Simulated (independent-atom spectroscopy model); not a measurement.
X-ray reflectivity of CuO / Si

Simulated: specular X-ray reflectivity by Parratt recursion with Névot-Croce roughness and Henke factors; no beam divergence or background; θ is the grazing angle of incidence, not 2θ. Photon energy 8047.8 eV; layers from the top.

```csv
layer,density (g/cm³),thickness (nm),roughness of its top (nm)
CuO,5.43,1.88,0.58
Si,2.33,substrate,0.29
```

(θ (°), log₁₀ R): (0.100, -0.01), (0.150, -0.01), (0.200, -0.03), (0.250, -0.71), (0.300, -1.15), (0.350, -1.43), (0.400, -1.64), (0.450, -1.81), (0.500, -1.96), (0.550, -2.10), (0.600, -2.22), (0.650, -2.33), (0.700, -2.44), (0.750, -2.54), (0.800, -2.64), (0.850, -2.74), (0.900, -2.84), (0.950, -2.93), (1.000, -3.03), (1.050, -3.12), (1.100, -3.22), (1.150, -3.32), (1.200, -3.42), (1.250, -3.51), (1.300, -3.62), (1.350, -3.72), (1.400, -3.82), (1.450, -3.93), (1.500, -4.04), (1.550, -4.16), (1.600, -4.28), (1.650, -4.40), (1.700, -4.53), (1.750, -4.66), (1.800, -4.80), (1.850, -4.94), (1.900, -5.09), (1.950, -5.24), (2.000, -5.40), (2.050, -5.57)

The reflectivity stays below one half from 0.25° on. Away from its ends the grid shows no minima deeper than 0.02 in log₁₀ R, and log₁₀ R is -5.6 at 2.05°.
